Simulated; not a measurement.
Computed with an electronic-structure code (plane waves, PAW, 420 eV cutoff): LDA, scalar-relativistic, no spin polarisation, 10×10×10 k-mesh, Gaussian smearing of 0.05 eV; PAW files: the program's generated set soft_2.

A compound XB has these computed properties.

```
Space group                                           : Cmcm (No. 63)
Conventional cell                                     : a = 3.648 Å, b = 13.140 Å, c = 3.199 Å, α = 90.00°, β = 90.00°, γ = 90.00°
Volume                                                : 19.17 Å³/atom
Band gap                                              : zero (metallic)
Density of states at the Fermi level                  : 0.86 states/(eV·atom)
f electrons (orthogonalised atomic orbitals)          : X 0.55
Formation energy from the elements (0 K, uncorrected) : -0.27 eV/atom
```

Sites: X on 4c, B on 4c.

Q: Which element is X?
A. Th
B. Ra
C. Ac
D. Pa

A: A. X is Th, so the compound is ThB.

The cell came from substitution into a structure type; whether the compound takes it is for experiment to say.

These numbers lack spin–orbit coupling.

Time and hardware: the LDA single point behind this (4 atoms in its input) needed 37 s on 4 threads (processor not recorded). The program was a development build.
